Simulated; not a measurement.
K₂NaCuF₆:
```
K2NaCuF6
1.0
    0.00000     4.09344     4.09344
    4.09344     0.00000     4.09344
    4.09344     4.09344     0.00000
K Na Cu F
2 1 1 6
Cartesian
  2.04672   2.04672   2.04672
  6.14016   6.14016   6.14016
  4.09344   4.09344   4.09344
  0.00000   0.00000   0.00000
  4.09344   6.29968   4.09344
  4.09344   1.88720   4.09344
  1.88720   4.09344   4.09344
  6.29968   4.09344   4.09344
  4.09344   4.09344   6.29968
  4.09344   4.09344   1.88720
```
The run started spin-polarised and ended ferromagnetic, with 2.0 μB per cell.

Relaxed with r²SCAN.

Question: Which orbitals make up the states near the band edges in DFT-r²SCAN with PAW potentials?

Answer: Top 1 eV of the valence band: F 2p 85 %, Cu 3d 14 %. Bottom 1 eV of the conduction band: Cu 3d 57 %, F 2p 40 %. Projections are on Löwdin-orthogonalised atomic valence shells; empty p or d shells of many metals are not among them.

Question: Tabulate the density of states.

Answer: States/eV per cell of 10 atoms, in 0.25 eV bins, energy from the valence-band maximum.

```
E (eV)  total   F 2p  Cu 3d  Cu 4s
------  -----  -----  -----  -----
-7.89    0.00   0.00   0.00   0.00
-7.64    0.00   0.00   0.00   0.00
-7.39    0.00   0.00   0.00   0.00
-7.14    0.00   0.00   0.00   0.00
-6.89    0.00   0.00   0.00   0.00
-6.64    0.00   0.00   0.00   0.00
-6.39    0.00   0.00   0.00   0.00
-6.14    0.00   0.00   0.00   0.00
-5.89    0.00   0.00   0.00   0.00
-5.64    0.00   0.00   0.00   0.00
-5.39    8.00   2.37   5.35   0.00
-5.14    0.00   0.00   0.00   0.00
-4.89    0.00   0.00   0.00   0.00
-4.64    0.38   0.33   0.00   0.04
-4.39    3.00   2.53   0.06   0.29
-4.14    2.24   1.44   0.58   0.15
-3.89   14.37   5.81   7.95   0.35
-3.64    3.53   1.61   1.85   0.01
-3.39   15.19   7.64   7.26   0.02
-3.14    6.68   5.54   0.98   0.00
-2.89    8.40   8.12   0.06   0.00
-2.64    6.25   6.00   0.07   0.00
-2.39    3.95   3.82   0.01   0.00
-2.14    0.00   0.00   0.00   0.00
-1.89    0.63   0.58   0.01   0.00
-1.64    9.26   8.40   0.52   0.00
-1.39   23.60  21.96   1.07   0.00
-1.14   24.20  21.24   2.59   0.00
-0.89   24.18  21.92   1.99   0.00
-0.64   14.13  11.91   2.08   0.00
-0.39    1.29   0.86   0.38   0.00
-0.14    6.30   4.47   1.71   0.00
0.11     0.40   0.29   0.11   0.00
0.36     0.00   0.00   0.00   0.00
0.61     0.00   0.00   0.00   0.00
0.86     0.00   0.00   0.00   0.00
1.11     0.00   0.00   0.00   0.00
1.36     0.00   0.00   0.00   0.00
1.61     0.00   0.00   0.00   0.00
1.86     0.00   0.00   0.00   0.00
2.11     2.16   0.81   1.26   0.00
2.36     5.84   2.43   3.26   0.00
2.61     0.00   0.00   0.00   0.00
2.86     0.00   0.00   0.00   0.00
3.11     0.00   0.00   0.00   0.00
3.36     0.00   0.00   0.00   0.00
3.61     0.00   0.00   0.00   0.00
3.86     0.00   0.00   0.00   0.00
4.11     0.00   0.00   0.00   0.00
4.36     0.00   0.00   0.00   0.00
4.61     0.00   0.00   0.00   0.00
4.86     0.00   0.00   0.00   0.00
5.11     0.00   0.00   0.00   0.00
5.36     0.00   0.00   0.00   0.00
5.61     0.00   0.00   0.00   0.00
5.86     0.00   0.00   0.00   0.00
6.11     0.00   0.00   0.00   0.00
6.36     0.00   0.00   0.00   0.00
6.61     0.00   0.00   0.00   0.00
6.86     0.00   0.00   0.00   0.00
```

Space group Fm-3m. The workflow started from a Materials Project entry (that database holds measured and hypothetical structures alike); the Crystallography Open Database copy checked does not list it. Whether it is the stable phase at ambient conditions was not checked. The r²SCAN relaxation kept the symmetry of its start; its stability against distortions is not shown here. The final state is ferromagnetic, chosen from 3 collinear starts compared on coarse meshes (the two antiferromagnetic ones came out marginally lower, which was counted as a tie), not a proven ground state. Other orbital occupations within this spin state were not tried. No Hubbard U is applied.

Potentials: the later of the program's two PAW sets.
